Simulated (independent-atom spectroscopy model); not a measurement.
**Ion backscattering of Zr₅In₃Cu**

Material: Zr₅In₃Cu, density 7.098 g/cm³ (from a DFT-relaxed cell). Simulated ion backscattering from a thin film (Rutherford cross sections with L'Ecuyer screening, mean atomic weights, no energy loss or resonances); ideal resolution, and atoms about as light as the ion give no peak.

Conditions: 1 MeV ⁴He ions, scattering angle 150°.

```csv
energy (keV),assignment,relative intensity,kinematic factor,cross section (b/sr)
790,Cu,10.5,0.7903,4.93
849,Zr,100.0,0.8489,9.36
878,In,89.8,0.8780,14.0
```

Problem. How do the shares of the listed intensity compare with the atomic fractions?

Solution. Zr: 49.9 % of the intensity, 55.6 % of the atoms; In: 44.8 % of the intensity, 33.3 % of the atoms; Cu: 5.3 % of the intensity, 11.1 % of the atoms. The Rutherford cross section grows roughly as Z².
